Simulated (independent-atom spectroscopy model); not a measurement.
ErCdGa: ion backscattering

Material: ErCdGa, density 9.035 g/cm³ (from a DFT-relaxed cell). Calculated for a thin film: kinematic factor at the mean atomic weight, Rutherford cross section in the laboratory frame with L'Ecuyer screening, area = atoms × cross section. Energy loss, isotope splitting and nuclear resonances are left out, resolution is ideal, and atoms about as light as the ion give no peak.

Conditions: 2 MeV ⁴He ions, scattering angle 160°.

```
energy (keV)  assignment  relative intensity  kinematic factor  cross section (b/sr)
        1600          Ga                20.9            0.8001                  1.31
        1742          Cd                50.0            0.8709                  3.14
        1823          Er               100.0            0.9113                  6.28
```

**Question.** How do the shares of the listed intensity compare with the atomic fractions?

**Answer.** Er: 58.5 % of the intensity, 33.3 % of the atoms; Cd: 29.3 % of the intensity, 33.3 % of the atoms; Ga: 12.2 % of the intensity, 33.3 % of the atoms. The Rutherford cross section grows roughly as Z².
